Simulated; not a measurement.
CsCl (rock salt, Fm-3m), PBEsol in a plane-wave PAW code: ε∞ = 2.50, cell volume 82.06 Å³. Infrared-active transverse modes:

```tsv
ω_TO (cm⁻¹)	oscillator strength S_xx (e²/amu)
97.5	0.05645
```

Question: Compute the static dielectric constant.

Answer: Each mode adds (4.921e7/V) S/ω²: 3.56. So ε0 = 6.06.

Question: What LO frequency does the Lyddane–Sachs–Teller relation give?

Answer: ω_LO = ω_TO √(ε0/ε∞) = 152 cm⁻¹.

The first step of the workflow began from a Materials Project structure, measured or hypothetical; the Crystallography Open Database files this formula in space group No. 225, but the cells were not matched. It is not the phase usual at ambient conditions (space group No. 221). The cell was relaxed with PBEsol under the symmetry of its start; phonons on a q-mesh show no instability. Spin–orbit coupling is left out wherever it is not named.

Potentials: the later of the program's two PAW sets.
